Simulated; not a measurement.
A run. Input:

Input:
```yaml
crystal:
  lattice:
    - [2.2225581097, -3.7425535149, 0.0]
    - [2.2225581097, 3.7425535149, 0.0]
    - [0.0, 0.0, 4.4180560759]
  atoms:
    - { symbol: Ga, position: [0.6556199929, 0.3443800071, 0.4141130912] }
    - { symbol: Ga, position: [0.3443800071, 0.6556199929, 0.5858869088] }
    - { symbol: Ga, position: [0.8443800071, 0.1556199929, 0.9141130912] }
    - { symbol: Ga, position: [0.1556199929, 0.8443800071, 0.0858869088] }
kpoints:
  mp_grid: { grid: [11, 11, 9] }
basis: { xc_grid: 2 }
hamiltonian:
  xc: lda
  pseudopotentials: { paw: { folder: ./paw }, kind: paw }
scf:
  occupations: { method: gaussian, width: 0.1 }
relax:
  f_tol: 0.01
  max_steps: 60
  cell: { stress_tol: 0.015 }
output: { eigenvalues: true }
```

Output (shortened):

```
Pseudopotential: Ga, paw, valence charge 13
Functional definition: SPW92
Crystal: 4 atoms, lattice volume = 73.499 Å³
Basis set: ecut = 420 eV, 1473 PW (Γ), exchange–correlation on 60×60×60 points (8 copies of the dense FFT grid, shifted against one another)
Bands: 32, of which v1, the nominal top of the filled ones, is band 26 counted from 1 (25 counted from 0)
Symmetry: 8 space group operations
Space group: Cmce (ITA 64), of the structure as read, at distance tolerance 4.2e-5 Å
k-points: 180 of 1089
SCF iter   1: F=—  HF=-14828.016366 eV  |F-HF|=—  |Δ(HF+E_count)|=         —  Δρ=2.90e-2  dr2=4.29e-1  ethr=3.10e-3  ⟨swp⟩=5.6  Hψ=21181  notcnv=0
preconditioner: auto → Kerker (q_TF=auto, 2.575 Å⁻¹)
SCF iter   2: F=—  HF=-14827.941916 eV  |F-HF|=—  |Δ(HF+E_count)|=   7.45e-2  Δρ=2.02e-2  dr2=1.64e-1  ethr=8.25e-4  ⟨swp⟩=2.0  Hψ=12559  notcnv=0  defer=244
SCF iter   3: F=—  HF=-14827.951526 eV  |F-HF|=—  |Δ(HF+E_count)|=   9.61e-3  Δρ=7.79e-3  dr2=3.80e-2  ethr=3.16e-4  ⟨swp⟩=3.0  Hψ=10393  notcnv=0  defer=244
SCF iter   4: F=—  HF=-14827.942431 eV  |F-HF|=—  |Δ(HF+E_count)|=   9.10e-3  Δρ=1.90e-3  dr2=4.30e-3  ethr=7.32e-5  ⟨swp⟩=2.0  Hψ=11033  notcnv=0  defer=244
SCF iter   5: F=—  HF=-14827.941575 eV  |F-HF|=—  |Δ(HF+E_count)|=   8.56e-4  Δρ=7.42e-4  dr2=3.87e-4  ethr=8.28e-6  ⟨swp⟩=2.0  Hψ=10201  notcnv=0  defer=244
SCF iter   6: F=—  HF=-14827.941525 eV  |F-HF|=—  |Δ(HF+E_count)|=   5.00e-5  Δρ=2.36e-4  dr2=2.85e-5  ethr=7.45e-7  ⟨swp⟩=2.0  Hψ=10104  notcnv=0  defer=244
SCF iter   7: F=—  HF=-14827.941520 eV  |F-HF|=—  |Δ(HF+E_count)|=   5.09e-6  Δρ=5.06e-5  dr2=1.02e-6  ethr=5.48e-8  ⟨swp⟩=2.0  Hψ=10219  notcnv=0  defer=244
SCF iter   8: F=-14827.941520 eV  HF=-14827.941521 eV  |F-HF|=7.10e-8  |Δ(HF+E_count)|=   8.61e-7  Δρ=1.09e-5  dr2=5.79e-8  ethr=1.92e-10  ⟨swp⟩=7.2  Hψ=28726  notcnv=0
SCF 1 converged in 8 iterations: F = -14827.941520 eV  dr2 = 5.79e-8
relax step   1: F+E_penalty+E_count = -14827.94152049 eV  Δ(F+E_penalty+E_count) = +0.000e0 eV  max|allowed force component| = 2.872e-2 eV/Å  Δτ_max = 0.0000 Å  P = -0.009 GPa  Ω = 73.499 Å³  (8 SCF iters, dr2 threshold 1.00e-7 eV, accepted)
Crystal: 4 atoms, lattice volume = 73.470 Å³
iter 1 solved again at ethr=2.22e-8 eV; its pass at ethr=3.10e-3 eV (dr2=1.15e-5 eV) is discarded
SCF iter   1: F=—  HF=-14827.941751 eV  |F-HF|=—  |Δ(HF+E_count)|=         —  Δρ=2.12e-4  dr2=1.22e-5  ethr=2.22e-8  ⟨swp⟩=2.0  Hψ=26614  notcnv=0
preconditioner: auto → Kerker (q_TF=auto, 2.576 Å⁻¹)
SCF iter   2: F=—  HF=-14827.941750 eV  |F-HF|=—  |Δ(HF+E_count)|=   1.74e-6  Δρ=1.14e-4  dr2=4.39e-6  ethr=2.22e-8  ⟨swp⟩=1.0  Hψ=5760  notcnv=0
SCF iter   3: F=—  HF=-14827.941749 eV  |F-HF|=—  |Δ(HF+E_count)|=   5.89e-7  Δρ=1.80e-5  dr2=2.22e-7  ethr=8.44e-9  ⟨swp⟩=3.0  Hψ=10457  notcnv=0
SCF iter   4: F=-14827.941749 eV  HF=-14827.941749 eV  |F-HF|=8.76e-8  |Δ(HF+E_count)|=   5.56e-8  Δρ=9.69e-6  dr2=5.71e-8  ethr=1.67e-10  ⟨swp⟩=5.7  Hψ=25921  notcnv=0
SCF 2 converged in 4 iterations: F = -14827.941749 eV  dr2 = 5.71e-8
relax step   2: F+E_penalty+E_count = -14827.94174901 eV  Δ(F+E_penalty+E_count) = -2.285e-4 eV  max|allowed force component| = 8.178e-3 eV/Å  Δτ_max = 0.0020 Å  P = +0.021 GPa  Ω = 73.470 Å³  energy of the carried Pulay correction = +4.209e-6 eV  (4 SCF …
Crystal: 4 atoms, lattice volume = 73.489 Å³
Basis set: ecut = 420 eV, 1477 PW (Γ), exchange–correlation on 60×60×60 points (8 copies of the dense FFT grid, shifted against one another)
iter 1 solved again at ethr=4.84e-8 eV; its pass at ethr=3.10e-3 eV (dr2=2.52e-5 eV) is discarded
SCF iter   1: F=—  HF=-14827.941900 eV  |F-HF|=—  |Δ(HF+E_count)|=         —  Δρ=3.40e-4  dr2=2.71e-5  ethr=4.84e-8  ⟨swp⟩=2.1  Hψ=27097  notcnv=0
preconditioner: auto → Kerker (q_TF=auto, 2.575 Å⁻¹)
SCF iter   2: F=—  HF=-14827.941900 eV  |F-HF|=—  |Δ(HF+E_count)|=   4.53e-8  Δρ=1.85e-4  dr2=9.98e-6  ethr=4.84e-8  ⟨swp⟩=1.0  Hψ=5760  notcnv=0
SCF iter   3: F=—  HF=-14827.941896 eV  |F-HF|=—  |Δ(HF+E_count)|=   3.49e-6  Δρ=2.34e-5  dr2=3.59e-7  ethr=1.92e-8  ⟨swp⟩=3.0  Hψ=10534  notcnv=0
SCF iter   4: F=-14827.941896 eV  HF=-14827.941896 eV  |F-HF|=2.59e-9  |Δ(HF+E_count)|=   1.02e-7  Δρ=3.58e-6  dr2=1.31e-8  ethr=3.57e-11  ⟨swp⟩=3.2  Hψ=23942  notcnv=0
SCF 3 converged in 4 iterations: F = -14827.941896 eV  dr2 = 1.31e-8
relax step   3: F+E_penalty+E_count = -14827.94189637 eV  Δ(F+E_penalty+E_count) = -1.474e-4 eV  max|allowed force component| = 5.558e-3 eV/Å  Δτ_max = 0.0033 Å  P = +0.004 GPa  Ω = 73.489 Å³  energy of the carried Pulay correction = +1.525e-6 eV  (4 SCF …
Crystal: 4 atoms, lattice volume = 73.459 Å³
iter 1 solved again at ethr=1.59e-8 eV; its pass at ethr=3.10e-3 eV (dr2=8.25e-6 eV) is discarded
SCF iter   1: F=—  HF=-14827.941923 eV  |F-HF|=—  |Δ(HF+E_count)|=         —  Δρ=1.38e-4  dr2=9.37e-6  ethr=1.59e-8  ⟨swp⟩=3.0  Hψ=29954  notcnv=0
preconditioner: auto → Kerker (q_TF=auto, 2.576 Å⁻¹)
SCF iter   2: F=—  HF=-14827.941921 eV  |F-HF|=—  |Δ(HF+E_count)|=   1.45e-6  Δρ=8.25e-5  dr2=3.88e-6  ethr=1.59e-8  ⟨swp⟩=1.0  Hψ=5760  notcnv=0
SCF iter   3: F=—  HF=-14827.941920 eV  |F-HF|=—  |Δ(HF+E_count)|=   8.17e-7  Δρ=1.29e-5  dr2=7.00e-8  ethr=7.45e-9  ⟨swp⟩=3.0  Hψ=10502  notcnv=0
SCF iter   4: F=—  HF=-14827.941920 eV  |F-HF|=—  |Δ(HF+E_count)|=   4.84e-9  Δρ=6.03e-6  dr2=2.10e-8  ethr=1.80e-11  ⟨swp⟩=5.1  Hψ=24891  notcnv=0
SCF iter   5: F=-14827.941920 eV  HF=-14827.941920 eV  |F-HF|=1.64e-11  |Δ(HF+E_count)|=   1.67e-8  Δρ=1.69e-6  dr2=1.89e-9  ethr=1.80e-11  ⟨swp⟩=4.8  Hψ=22530  notcnv=0
SCF 4 converged in 5 iterations: F = -14827.941920 eV  dr2 = 1.89e-9
relax step   4: F+E_penalty+E_count = -14827.94192027 eV  Δ(F+E_penalty+E_count) = -2.390e-5 eV  max|allowed force component| = 1.130e-3 eV/Å  Δτ_max = 0.0009 Å  P = +0.029 GPa  Ω = 73.459 Å³  energy of the carried Pulay correction = +5.918e-6 eV  (5 SCF …
Crystal: 4 atoms, lattice volume = 73.486 Å³
iter 1 solved again at ethr=3.22e-9 eV; its pass at ethr=3.10e-3 eV (dr2=1.67e-6 eV) is discarded
SCF iter   1: F=—  HF=-14827.941926 eV  |F-HF|=—  |Δ(HF+E_count)|=         —  Δρ=6.65e-5  dr2=1.84e-6  ethr=3.22e-9  ⟨swp⟩=2.2  Hψ=27034  notcnv=0
preconditioner: auto → Kerker (q_TF=auto, 2.575 Å⁻¹)
SCF iter   2: F=—  HF=-14827.941926 eV  |F-HF|=—  |Δ(HF+E_count)|=   3.45e-7  Δρ=3.78e-5  dr2=7.23e-7  ethr=3.22e-9  ⟨swp⟩=1.0  Hψ=5760  notcnv=0
SCF iter   3: F=—  HF=-14827.941926 eV  |F-HF|=—  |Δ(HF+E_count)|=   1.75e-7  Δρ=6.18e-6  dr2=1.89e-8  ethr=1.39e-9  ⟨swp⟩=3.0  Hψ=10484  notcnv=0
SCF iter   4: F=-14827.941926 eV  HF=-14827.941926 eV  |F-HF|=4.66e-9  |Δ(HF+E_count)|=   1.29e-8  Δρ=3.59e-6  dr2=5.59e-9  ethr=3.14e-11  ⟨swp⟩=4.5  Hψ=21842  notcnv=0
SCF 5 converged in 4 iterations: F = -14827.941926 eV  dr2 = 5.59e-9
relax step   5: F+E_penalty+E_count = -14827.94192565 eV  Δ(F+E_penalty+E_count) = -5.376e-6 eV  max|allowed force component| = 9.435e-4 eV/Å  Δτ_max = 0.0005 Å  P =  0.000 GPa  Ω = 73.486 Å³  energy of the carried Pulay correction = +1.954e-6 eV  (4 SCF …
Crystal: 4 atoms, lattice volume = 73.486 Å³
iter 1 solved again at ethr=2.82e-7 eV; its pass at ethr=3.10e-3 eV (dr2=1.47e-4 eV) is discarded
SCF iter   1: F=—  HF=-14827.941892 eV  |F-HF|=—  |Δ(HF+E_count)|=         —  Δρ=2.07e-4  dr2=6.56e-7  ethr=2.82e-7  ⟨swp⟩=2.6  Hψ=33193  notcnv=0
preconditioner: auto → Kerker (q_TF=auto, 2.575 Å⁻¹)
SCF iter   2: F=—  HF=-14827.941912 eV  |F-HF|=—  |Δ(HF+E_count)|=   1.93e-5  Δρ=1.05e-4  dr2=1.70e-7  ethr=1.26e-9  ⟨swp⟩=2.0  Hψ=7103  notcnv=0
SCF iter   3: F=—  HF=-14827.941918 eV  |F-HF|=—  |Δ(HF+E_count)|=   6.59e-6  Δρ=1.13e-6  dr2=5.43e-10  ethr=3.26e-10  ⟨swp⟩=1.0  Hψ=5766  notcnv=0
SCF iter   4: F=—  HF=-14827.941918 eV  |F-HF|=—  |Δ(HF+E_count)|=  6.95e-10  Δρ=4.05e-7  dr2=1.71e-10  ethr=1.05e-12  ⟨swp⟩=2.1  Hψ=10495  notcnv=0
SCF iter   5: F=—  HF=-14827.941918 eV  |F-HF|=—  |Δ(HF+E_count)|=  1.09e-11  Δρ=2.31e-7  dr2=5.77e-11  ethr=1.00e-12  ⟨swp⟩=1.0  Hψ=5760  notcnv=0
SCF iter   6: F=-14827.941918 eV  HF=-14827.941918 eV  |F-HF|=1.82e-12  |Δ(HF+E_count)|=  7.28e-12  Δρ=3.31e-8  dr2=8.33e-13  ethr=1.00e-12  ⟨swp⟩=4.4  Hψ=26763  notcnv=0
SCF 6 converged in 6 iterations: F = -14827.941918 eV  dr2 = 8.33e-13
relax step   6: F+E_penalty+E_count = -14827.94191815 eV  Δ(F+E_penalty+E_count) = +7.495e-6 eV  max|allowed force component| = 9.359e-4 eV/Å  Δτ_max = 0.0000 Å  P =  0.000 GPa  Ω = 73.486 Å³  stress off target by 1.10e-2 GPa  SCF on the basis re-selected at …
basis re-selected at this cell: Δ(F+E_penalty+E_count) = +7.495e-6 eV, ΔP = +0.000 GPa vs the last step
the relaxation is at rest under the 8 symmetry operations that the run kept from its start: a minimum is not shown …
SCF converged after 6 iterations
Stability not checked: this state was not tested for a lower state beside it, because too few of the mixer's solves of this state at the end of the SCF gave a …
Free energy (F): -14827.941918 eV
Harris-Foulkes:  -14827.941918 eV  (|F-HF|=1.82e-12)
Internal energy: -14827.937202 eV  (E = F + TS)
E sigma→0 (E₀):  -14827.939560 eV
Entropy (-TS):   -0.004716 eV (-1.179 meV/atom)
Fermi energy:    9.498100 eV
--- Per-component energies (eV) ---
  E_band       = -162.046340
  E_kinetic    = 451.028378
  E_local      = -5346.298175  (includes V_loc(G=0)·N_el)
  E_nonlocal   = -375.186007
  E_hartree    = 3475.831120
  E_xc         = -255.871288
  E_vxc        = -229.934205  (∫ρ·V_xc dr)
  E_paw        = -7647.142331  (= ΣΔE_a)
  E_vpaw       = -1613.317665  (= ΣTr[D̂ρ^β])
  E_aug_tail   = -0.000927  (compensation charges beyond the density's cutoff)
  E_ewald      = -5137.211898
  E_core_change = 6.913925  (= ΣΔE_core)
  E_smearing   = -0.004716  (= −TS)
  E_closure    =  0.000000  (closes the sum)
  Σ components = -14827.941918   (vs F -14827.941918, Δ=0.00e0)
  [band-id]    e_kinetic+e_local+e_nonlocal+2·e_hartree+e_vxc+e_vpaw+e_augmentation_tail = -162.046362   (vs E_band -162.046340, Δ=-2.21e-5)
--- Forces (eV/Å), atoms counted from 1 ---
  atom   1  Ga     0.00000000    -0.00024760     0.00093587
  atom   2  Ga     0.00000000     0.00024760    -0.00093587
  atom   3  Ga     0.00000000     0.00024760     0.00093587
  atom   4  Ga     0.00000000    -0.00024760    -0.00093587
  max |Σ_I F_I| component: 3.47e-18 eV/Å
--- Stress (GPa, compression-positive) ---
        0.010980       0.000000       0.000000
        0.000000      -0.009829       0.000000
        0.000000       0.000000      -0.001431
  P = ⅓ Tr σ = -0.0001 GPa (-0.001 kbar)
--- Band table (eV; the first three rows and the last of 180) ---
  k-point 0: bands = ["-5.7771", "-5.7670", "-5.7291", "-5.7113", "-5.6873", "-5.6621", "-5.5905", "-5.5293", "-5.5044", "-5.4873", "-5.4692", "-5.4658", "-5.4482", "-5.4048", "-5.3768", "-5.3225", "-5.2605", "-5.2516", "-5.2133", "-5.1288", "-1.9901", …
  k-point 1: bands = ["-5.7746", "-5.7700", "-5.7221", "-5.7180", "-5.6873", "-5.6565", "-5.5935", "-5.5590", "-5.4908", "-5.4873", "-5.4751", "-5.4617", "-5.4339", "-5.3962", "-5.3914", "-5.3090", "-5.2603", "-5.2505", "-5.2148", "-5.1332", "-1.8941", …
  k-point 2: bands = ["-5.7794", "-5.7494", "-5.7309", "-5.7237", "-5.6865", "-5.6521", "-5.5949", "-5.5761", "-5.5247", "-5.5238", "-5.4411", "-5.4350", "-5.4183", "-5.3928", "-5.3918", "-5.2863", "-5.2590", "-5.2492", "-5.2195", "-5.1467", "-1.6058", …
  k-point 179: bands = ["-5.8075", "-5.7837", "-5.7116", "-5.7013", "-5.7002", "-5.6831", "-5.6413", "-5.6123", "-5.5258", "-5.4862", "-5.4177", "-5.4113", "-5.3662", "-5.3547", "-5.3499", "-5.3263", "-5.2563", "-5.2411", "-5.2086", "-5.1888", "1.2369", …
--- Relaxed structure (5 steps of the walk, 5 accepted, 1 SCFs on fresh bases) ---
  F+E_penalty+E_count = -14827.94191815 eV   max|allowed force component| = 9.359e-4 eV/Å   (the final SCF, on the basis selected at the relaxed cell)
  cell:  # Å, volume = 73.4858 Å³
    - [2.2119542747470238, -3.7464856933714454, 0.0]
    - [2.2119542747470238, 3.7464856933714454, 0.0]
    - [0.0, 0.0, 4.433768704814469]
  atoms:
    - { symbol: Ga, position: [0.6559207033668425, 0.3440792966331575, 0.4152522831087779] }
    - { symbol: Ga, position: [0.3440792966331575, 0.6559207033668425, 0.5847477168912226] }
    - { symbol: Ga, position: [0.8440792966331575, 0.1559207033668425, 0.9152522831087779] }
    - { symbol: Ga, position: [0.1559207033668425, 0.8440792966331575, 0.08474771689122229] }
```

Cost: roughly 100 core-seconds on shared cores.

The cell was relaxed with LDA under the symmetry of its start. Scalar-relativistic: spin–orbit coupling is off unless named, which matters more the heavier the elements.

Potentials: the earlier of the program's two PAW sets. The files were generated under PBE; for other functionals the program regenerates the frozen cores, and for LDA and PBEsol the local potential too.

The program is a plane-wave DFT code.
